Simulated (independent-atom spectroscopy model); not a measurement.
Calculated for a thin film: kinematic factor at the mean atomic weight, Rutherford cross section in the laboratory frame with L'Ecuyer screening, area = atoms × cross section. Energy loss, isotope splitting and nuclear resonances are left out, resolution is ideal, and atoms about as light as the ion give no peak. Conditions: 1.5 MeV ⁴He ions, scattering angle 170°.

Q: Every element of the compound shows at least one peak. Which elements are present, and in what ratio?

| energy (keV) | relative intensity |
| --- | --- |
| 110 | 0.32 |
| 544 | 23.7 |
| 1075 | 100.0 |

In this model the signal per atom, relative to the largest, is 0.00852 for the peak at 110, 0.118 for the peak at 544, 1.00 for the peak at 1075.

A: Li₃Ti₈O₁₆. Assignments: 110 Li, 544 O, 1075 Ti. Intensity over signal per atom gives Li 0.32/0.00852 ≈ 38, O 23.7/0.118 ≈ 200, Ti 100.0/1.00 ≈ 100, in the ratio 3 : 16 : 8.
